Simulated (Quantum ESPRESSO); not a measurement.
Field gradients of SiO2 from a PBE PAW density (pw.x of a modified build of Quantum ESPRESSO, JTH datasets) with the all-electron reconstruction of Petrilli and co-workers. The input of pw.x:

```
&CONTROL
  calculation = 'scf'
  prefix = 'x'
  pseudo_dir = './pseudo'
  outdir = './out'
  tprnfor = .true.
/
&SYSTEM
  ibrav = 0
  nat = 12
  ntyp = 2
  ecutwfc = 45
  ecutrho = 180
  occupations = 'fixed'
  nbnd = 36
/
&ELECTRONS
  conv_thr = 1e-11
/
ATOMIC_SPECIES
Si 28.085 Si.GGA_PBE-JTH.UPF
O 15.999 O.GGA_PBE-JTH.UPF
CELL_PARAMETERS angstrom
    5.069069829583     0.000000000000     0.000000000000
   -2.534534914791     4.389943245976     0.000000000000
    0.000000000000     0.000000000000     8.558490000000
ATOMIC_POSITIONS crystal
Si     0.666667000000     0.333333000000     0.941803721649
Si     0.333333666667     0.666666333333     0.441803721649
Si     0.666667000000     0.333333000000     0.558196278351
Si     0.333333666667     0.666666333333     0.058196278351
O      0.000000333333     0.421260166667     0.000000000000
O      0.578739833333    -0.000000333333     0.500000000000
O      0.578739833333     0.578739166667     0.000000000000
O      0.000000333333     0.578739166667     0.500000000000
O      0.421260833333    -0.000000333333     0.000000000000
O      0.421260833333     0.421260166667     0.500000000000
O      0.666667000000     0.333333000000     0.750000000000
O      0.333333666667     0.666666333333     0.250000000000
K_POINTS automatic
5 5 3 0 0 0
```
The cell was made here from a computed Materials Project entry: Si1 and its equivalents moved by 0.04 Å along (0.00, 0.00, 1.00), space group kept. The parent is SiO2 in P6₃22; whether this form has been observed was not checked. Stability against distortions was not tested.

Vzz is the sum of three terms, each taken along its main axis: the smooth valence density, the ions (nucleus and frozen core) with the augmentation charges of all other spheres, and the all-electron minus smooth density in the atom's own sphere. The split hangs on the datasets.  Cores are frozen. Against all-electron runs on small test molecules, this scheme's |Vzz| missed by −6 % on Si, −2 to +6 % on O.

| site | smooth valence density | ions and other spheres | own sphere | Vzz (a.u.) |
|---|---|---|---|---|
| Si (atoms 1, 2, 3, 4) | 0.082 | -0.072 | … | … |
| O1 (atoms 5, 6, 7, 8, 9, 10) | -0.485 | 0.735 | … | … |
| O2 (atoms 11, 12) | -0.487 | 0.769 | … | … |

Fill in the missing entries.


- Si (atoms 1, 2, 3, 4), own sphere: 0.128
- Si (atoms 1, 2, 3, 4), Vzz (a.u.): 0.139
- O1 (atoms 5, 6, 7, 8, 9, 10), own sphere: 0.680
- O1 (atoms 5, 6, 7, 8, 9, 10), Vzz (a.u.): 0.931
- O2 (atoms 11, 12), own sphere: 0.828
- O2 (atoms 11, 12), Vzz (a.u.): 1.109
